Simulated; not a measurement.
Problem. Name crystals whose computed values (PBEsol in a plane-wave PAW code) fall in these windows: Θ_D (K) 460 to 610; G_Hill (GPa) 140 to 200.

Solution. 

```csv
crystal,Θ_D (K),G_Hill (GPa)
"Co3W, Cu3Au type",525,168
"SiB2Mo5, I4/mcm (Si on 4a, B on 8h, Mo on 4c, Mo on 16l)",592,152
"HfN, NiAs type",515,173
"WN, P-6m2 (N on 1a, W on 1d)",511,179
"Si2W, P6_222 (Si on 6j, W on 3d)",552,157
```
Others may fit too.

Spin orders computed, not proven ground states: Co3W, Cu3Au type ferrimagnetic. Not the usual ambient phase: HfN, NiAs type; Si2W, P6_222 (Si on 6j, W on 3d). Standing as an ambient phase not checked: Co3W, Cu3Au type; SiB2Mo5, I4/mcm (Si on 4a, B on 8h, Mo on 4c, Mo on 16l); WN, P-6m2 (N on 1a, W on 1d). All cells were relaxed under the symmetry of their starts (and spin orders); stability against distortions was not tested throughout. Rows with no word on spin ran without spin polarisation. Spin–orbit coupling is left out wherever it is not named.

Potentials: the later of the program's two PAW sets.
